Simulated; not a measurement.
Mg$_{2}$TeS:
```yaml
crystal:
  lattice:
    - [2.12818, 1.22870, 7.02259]
    - [-2.12818, 1.22870, 7.02259]
    - [0.00000, -2.45741, 7.02259]
  atoms:
    - { symbol: Mg, position: [0.99054, 0.99054, 0.99054] }
    - { symbol: Mg, position: [0.51049, 0.51049, 0.51049] }
    - { symbol: Te, position: [0.12246, 0.12246, 0.12246] }
    - { symbol: S, position: [0.62648, 0.62648, 0.62648] }
```

Relaxed with PBEsol. Special points in fractions of this cell's reciprocal vectors: Γ (0.000, 0.000, 0.000); T (0.500, 0.500, 0.500); H2 (0.813, 0.187, 0.500); H0 (0.500, -0.187, 0.187); L (0.500, 0.000, 0.000); S0 (0.344, -0.344, 0.000); S2 (0.656, 0.000, 0.344); F (0.500, 0.000, 0.500).

Question: List the band energies nearest the valence-band maximum at these points for plane-wave PAW PBEsol with spin–orbit coupling.

Answer: In eV from the valence-band maximum; about four levels below and three above (degenerate sets whole), none deeper than 8.9 eV; points with the same levels are listed once.

```csv
k,below,above
Γ,-0.49 -0.49 0.00 0.00,1.12 1.12 3.44 3.44
T,-0.61 -0.61 -0.04 -0.04,2.35 2.35 3.69 3.69
H2,-2.26 -2.17 -1.72 -1.68,3.00 3.03 3.30
L,-2.34 -2.34 -1.13 -1.13,2.78 2.78 3.37 3.37
S0,-2.27 -2.19 -1.74 -1.70,2.94 2.95 3.65
F,-1.55 -1.55 -0.95 -0.95,1.83 1.83 2.80 2.80
```

Space group R3m. The first step of the workflow began from a Materials Project structure, measured or hypothetical; the Crystallography Open Database copy checked does not list it. Whether it is the stable phase at ambient conditions was not checked. Symmetry was held in the PBEsol relaxation; its stability against distortions is not shown here.

Potentials: the later of the program's two PAW sets.
